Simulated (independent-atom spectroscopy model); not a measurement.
**CaPd₃O₄: ion backscattering**

Material: CaPd₃O₄, density 7.406 g/cm³ (from a cell in the Crystallography Open Database). Calculated for a thin film: kinematic factor at the mean atomic weight, Rutherford cross section in the laboratory frame with L'Ecuyer screening, area = atoms × cross section. Energy loss, isotope splitting and nuclear resonances are left out, resolution is ideal, and atoms about as light as the ion give no peak.

Conditions: 3 MeV ⁷Li ions, scattering angle 120°.

```
energy (keV)  assignment  relative intensity  kinematic factor  cross section (b/sr)
         722           O                 3.2            0.2407                 0.115
        1763          Ca                 6.1            0.5878                 0.887
        2461          Pd               100.0            0.8203                  4.81
```
